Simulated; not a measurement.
In$_{2}$Au (cubic Laves (MgCu2 type), space group No. 227), DFT-PBEsol with PAW potentials, all energies at zero smearing, with the estimated change up to a 700 eV cutoff added, with one set of potentials and settings (totals compare only within such a set). Cell of 6 atoms (4 In, 2 Au): -48117.391 eV.

| element | reference phase | E (eV/atom) |
|---|---|---|
| In | I4/mmm, 1 atoms in the cell | -5525.4724 |
| Au | Fm-3m, 1 atoms in the cell | -13008.8416 |

Formation energy per atom, worked out: (-48117.391 − 4×(-5525.4724) − 2×(-13008.8416))/6 = 0.364 eV/atom (35 kJ per mol of atoms), at 0 K, without zero-point energy or fitted corrections.

Space group Fd-3m (cubic Laves (MgCu2 type)). The cell is a constructed one: a structure type filled with these elements; neither database checked (COD, Materials Project) lists it. COD files the formula under space group No. 225, so this cell is another polymorph or a model. Its standing as an ambient phase is unchecked. The cell was relaxed with PBEsol under the symmetry of its start; whether a distortion lowers the energy is not shown. The references are the lowest solids computed at this level, not always the standard phases. Spin–orbit coupling is left out wherever it is not named.

Potentials: the earlier of the program's two PAW sets. The files were generated under PBE; for other functionals the program regenerates the frozen cores, and for LDA and PBEsol the local potential too.
